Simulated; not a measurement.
Consider the following.

ZrSiO$_{4}$ (zircon type, space group I4_1/amd)

Space group I4₁/amd, origin choice 1 (No. 141); a = b = 6.6776 Å, c = 6.0239 Å, α = β = γ = 90.00°

```tsv
atom	site	symmetry	x	y	z
O	16h	.m.	0.3162	0.0000	0.0697
Si	4b	-4m2	0.0000	0.0000	0.5000
Zr	4a	-4m2	0.0000	0.0000	0.0000
```
(The calculation used a cell of 12 atoms; values per cell refer to that cell.)

The volume is varied about the relaxed value V₀ at fixed cell shape. The atoms relax within the cell's symmetry.

Calculation: PBE (plane waves to 420 eV, PAW, scalar-relativistic). k mesh 6×6×6 (Γ-centred), Fermi-Dirac smearing 0.05 eV. E stands for the smeared free energy. Compression counts positive. With the shape held, the modulus is that of even scaling; a crystal free to change shape is softer. The PAW data are the program's earlier set. ZrSiO4 is run without spin polarisation. ZrSiO4 was relaxed with its symmetry unable to fall. ΔE is measured from the relaxed starting cell.

The scan covers V/V₀ from 0.840 to 1.160 in 13 points.

Question: What is the fitted pressure derivative B₀′?

Answer: 4.5.

Question: What bulk modulus at fixed cell shape B₀ follows from a third-order Birch-Murnaghan fit?

Answer: 207 GPa.

(A scan under strain: stresses follow from slopes of the energy per volume, elastic moduli from its curvatures.)
